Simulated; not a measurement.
Relaxed-ion elastic tensor of CeTaN3 (cubic perovskite, Pm-3m) in GPa (Voigt order), r²SCAN (plane waves, PAW); density 9.17 g/cm³, 13.15 Å³ per atom.

```
     1    2    3     4     5     6
-  ---  ---  ---  ----  ----  ----
1  477  110  110   0.0   0.0   0.0
2  110  477  110   0.0   0.0   0.0
3  110  110  477   0.0   0.0   0.0
4  0.0  0.0  0.0  94.1   0.0   0.0
5  0.0  0.0  0.0   0.0  94.1   0.0
6  0.0  0.0  0.0   0.0   0.0  94.1
```

Is the crystal mechanically stable?

Yes: the smallest eigenvalue of C is 94.1 GPa.

Work out the Voigt, Reuss and Hill averages.

K_V = 233, K_R = 233, K_H = 233; G_V = 130, G_R = 117, G_H = 123 GPa.

Give Young's modulus, Poisson's ratio, Pugh's ratio and the universal anisotropy index.

E = 9KG/(3K + G) = 314 GPa; ν = 0.27; K/G = 1.89 (ductile by the Pugh limit of 1.75); A_U = 5G_V/G_R + K_V/K_R − 6 = 0.55.

Estimate the sound speeds and the Debye temperature.

v_l = √((K + 4G/3)/ρ) = 6580 m/s, v_t = √(G/ρ) = 3670 m/s, mean 4080 m/s; Θ = (h/k)(3n/4πV)^(1/3) v_m = 515 K.

Give the Zener ratio and Young's modulus along [100], [110] and [111].

A = 2C44/(C11 − C12) = 0.51; 1/E = S11 − 2(S11 − S12 − S44/2)Γ with Γ = 0, 1/4, 1/3 gives 435, 279, 249 GPa.

Solve the Christoffel equation for the three sound speeds along [100], [110], [111].

Eigenvalues of C_ijkl n_j n_l equal ρv². In km/s, slowest first: [100] 3.20, 3.20, 7.21; [110] 3.20, 4.47, 6.50; [111] 4.09, 4.09, 6.25.

The start of the workflow was typed in or built on a structure type; neither database checked (COD, Materials Project) lists it. Whether it is the stable phase at ambient conditions was not checked. The cell was relaxed with r²SCAN under the symmetry of its start; whether a distortion lowers the energy is not shown. The workflow began spin-polarised and lost its moments. The 4f shell is in the valence. No Hubbard U is applied. A small band overlap can be real or an error of a semilocal functional. As this level gives no gap, shear constants depend on the k-mesh and smearing (Fermi–Dirac, 0.1 eV here). Scalar-relativistic: spin–orbit coupling is off unless named, which matters more the heavier the elements.

Potentials: the earlier of the program's two PAW sets. The files were generated under PBE; for other functionals the program regenerates the frozen cores, and for LDA and PBEsol the local potential too.
